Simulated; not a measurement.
A starting guess for Be:

```yaml
crystal:
  lattice:
    - [2.29000, 0.00000, 0.00000]
    - [-1.14500, 1.98320, 0.00000]
    - [0.00000, 0.00000, 3.58843]
  atoms:
    - { symbol: Be, position: [0.33333, 0.66667, 0.75000] }
    - { symbol: Be, position: [0.66667, 0.33333, 0.25000] }
```

What pressure does the unnamed program at the LDA level (PAW) find here?

-8.8 GPa.

Cell and atoms are relaxed under the start's symmetry. What changes?

The volume shrinks by 7.3 % and the energy changes by -17 meV/atom; space group P6_3/mmc. Structure at the end of this first relaxation, on a 16 × 16 × 9 k-mesh:
```yaml
crystal:
  lattice:
    - [2.22990, 0.00000, 0.00000]
    - [-1.11495, 1.93115, 0.00000]
    - [0.00000, 0.00000, 3.50722]
  atoms:
    - { symbol: Be, position: [0.33333, 0.66667, 0.75000] }
    - { symbol: Be, position: [0.66667, 0.33333, 0.25000] }
```

Symmetry was held in the LDA relaxation.

Potentials: the later of the program's two PAW sets.
